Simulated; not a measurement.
GeMo (CsCl type), relaxed and computed with several functionals (plane waves, PAW).

```csv
functional,a (Å),ΔH_f (eV/atom),B₀ by P(V) fit (GPa)
PBEsol,3.090,0.05,205
PBE,[?],[?],[?]
r²SCAN,3.106,0.20,200
```

Task: Some entries are withheld; supply them.

Result: 
- PBE, a (Å): 3.126
- PBE, ΔH_f (eV/atom): 0.13
- PBE, B₀ by P(V) fit (GPa): 185

Constructed cells (a structure type filled with these elements, in neither database checked): GeMo, CsCl type. All cells were relaxed under the symmetry of their starts (and spin orders); stability against distortions was not tested throughout. Named crystals with no word on spin ran without spin polarisation. Spin–orbit coupling is left out wherever it is not named.

Potentials: the earlier of the program's two PAW sets. The files were generated under PBE; for other functionals the program regenerates the frozen cores, and for LDA and PBEsol the local potential too.

The program is a plane-wave DFT code.

Formation energies count from the lowest solids of the elements computed at the same level, not from gases.
